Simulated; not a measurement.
LiF:
```cif
data_F2Li2
_chemical_formula_sum 'Li2 F2'
_space_group_name_H-M_alt 'P63mc'
_space_group_IT_number 186
_space_group_name_Hall 'P 6c -2c'
_cell_length_a 3.09574
_cell_length_b 3.09574
_cell_length_c 4.81214
_cell_angle_alpha 90.000
_cell_angle_beta 90.000
_cell_angle_gamma 120.000
loop_
_atom_site_label
_atom_site_type_symbol
_atom_site_symmetry_multiplicity
_atom_site_Wyckoff_symbol
_atom_site_fract_x
_atom_site_fract_y
_atom_site_fract_z
_atom_site_occupancy
Li1 Li 2 b 0.33333 0.66667 0.38231 1
F1 F 2 b 0.66667 0.33333 0.49268 1
```

Relaxed at zero pressure with DFT-PBEsol with PAW potentials.

Problem. The volume is raised by 3 % and shape and atoms relax at that volume. What pressure results, and how do the axes share the change?

Solution. -1.5 GPa; a 0.9 %, b 0.9 %, c 1.3 %; the energy rises by 1 meV/atom.

Problem. The gap sampled on the k-mesh is 7.60 eV before. And after?

Solution. 7.47 eV.

Problem. Give the new structure.

Solution. 
Space group P6₃mc (No. 186); a = b = 3.122 Å, c = 4.873 Å, α = β = 90.00°, γ = 120.00°

```tsv
atom	site	symmetry	x	y	z
Li	2b	3m.	0.3333	0.6667	0.3817
F	2b	3m.	0.6667	0.3333	0.4933
```

The phase is kept; no other phase was compared at this pressure.

Space group P6_3mc (wurtzite). The first step of the workflow began from a Materials Project structure, measured or hypothetical; the Crystallography Open Database copy checked does not list it. It is not the phase usual at ambient conditions (space group No. 225). The PBEsol relaxation kept the symmetry of its start; its stability against distortions is not shown here.

Potentials: the later of the program's two PAW sets.
